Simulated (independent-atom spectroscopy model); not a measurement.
**Microprobe k-ratios of NdClO**

Material: NdClO, density 5.937 g/cm³ (from a cell in the Crystallography Open Database). k-ratios are calculated against notional pure-element standards by Monte Carlo with 8000 tracks; absorption is included, secondary fluorescence is not, and H to Be give no line. Absorption of lines under 1 keV comes from tables that are poor there, so their k-ratios are uncertain by tens of per cent; lines near an edge of the matrix are ill-defined too.

Beam 10 keV at normal incidence, take-off angle 52.5°.

```
 line  mass share (%)  k-ratio  k / mass fraction  escaping fraction  mean depth (nm)
Nd Lα            73.7    0.651               0.88               0.98               96
Cl Kα            18.1    0.198               1.09               0.89              140
 O Kα             8.2   0.0737               0.90               0.55              160
```

Run: 0.49 s of CPU time on 1 thread of Intel(R) Xeon(R) Processor @ 2.60GHz (shared host), peak memory 0.87 GiB. The time includes the standards where they had not yet been cached.
